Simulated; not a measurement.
ScSiCN:
```cif
data_CNScSi
_chemical_formula_sum 'Sc1 Si1 C1 N1'
_space_group_name_H-M_alt 'P3m1'
_space_group_IT_number 156
_space_group_name_Hall 'P 3 -2"'
_cell_length_a 3.31134
_cell_length_b 3.31134
_cell_length_c 5.23559
_cell_angle_alpha 90.000
_cell_angle_beta 90.000
_cell_angle_gamma 120.000
loop_
_atom_site_label
_atom_site_type_symbol
_atom_site_symmetry_multiplicity
_atom_site_Wyckoff_symbol
_atom_site_fract_x
_atom_site_fract_y
_atom_site_fract_z
_atom_site_occupancy
Sc1 Sc 1 b 0.33333 0.66667 0.52314 1
Si1 Si 1 c 0.66667 0.33333 0.99381 1
C1 C 1 b 0.33333 0.66667 0.08276 1
N1 N 1 c 0.66667 0.33333 0.65028 1
```

Relaxed at zero pressure with PBE in a plane-wave PAW code.

Question: The volume is lowered by 3 % and shape and atoms relax at that volume. What pressure results, and how do the axes share the change?

Answer: 5.1 GPa; a -0.9 %, b -0.9 %, c -1.3 %; the energy rises by 6 meV/atom.

Question: Give the new structure.

Answer: 
Space group P3m1 (No. 156); a = b = 3.2820 Å, c = 5.1698 Å, α = β = 90.00°, γ = 120.00°

```csv
atom,site,symmetry,x,y,z
Sc,1b,3m.,0.3333,0.6667,0.5221
Si,1c,3m.,0.6667,0.3333,0.9953
C,1b,3m.,0.3333,0.6667,0.0828
N,1c,3m.,0.6667,0.3333,0.6498
```

The phase is kept; no other phase was compared at this pressure.

The start of the workflow was typed in or built on a structure type; neither database checked (COD, Materials Project) lists it. Whether it is the stable phase at ambient conditions was not checked. The cell was relaxed with PBE under the symmetry of its start; its stability against distortions is not shown here. No spin polarisation was allowed. The volume moved by -16 % from the start of the relaxation.

Potentials: the earlier of the program's two PAW sets.
